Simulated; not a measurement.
# Data sheet: OsO2 (DFT)

OsO₂:
```
CELL_PARAMETERS angstrom
      4.46692     0.00000     0.00000
      0.00000     4.46692     0.00000
      0.00000     0.00000     3.19274
ATOMIC_POSITIONS crystal
  Os 0.00000 0.00000 0.00000
  Os 0.50000 0.50000 0.50000
  O  0.30804 0.30804 0.00000
  O  0.69196 0.69196 0.00000
  O  0.19196 0.80804 0.50000
  O  0.80804 0.19196 0.50000
```

Space group P4_2/mnm (No. 136), rutile; conventional cell a = 4.4669 Å, b = 4.4669 Å, c = 3.1927 Å, α = 90.00°, β = 90.00°, γ = 90.00°.

Method: plane-wave PAW r²SCAN. Geometry: relaxed at this level of theory. Other levels are named where they apply.

### Cell and energy

* **Volume per atom**: 10.62 Å³
* **Density**: 11.59 g/cm³
* **Formation energy from the elements (no fitted shifts)**: -1.02 eV/atom

### Electronic structure

* **Electronic character**: metallic (no gap)
* **Density of states at the Fermi level**: 0.33 states/eV per atom (mean over ±0.08 eV)

The workflow started from a Materials Project entry (that database holds measured and hypothetical structures alike); the Crystallography Open Database files this formula in space group No. 136, but the cells were not matched. Its standing as an ambient phase is unchecked. Symmetry was held in the r²SCAN relaxation; its stability against distortions is not shown here. No spin polarisation was allowed. The references are the lowest solids computed at this level, not always the standard phases (solids in place of the gases). Spin–orbit coupling is left out wherever it is not named.

Potentials: the later of the program's two PAW sets.
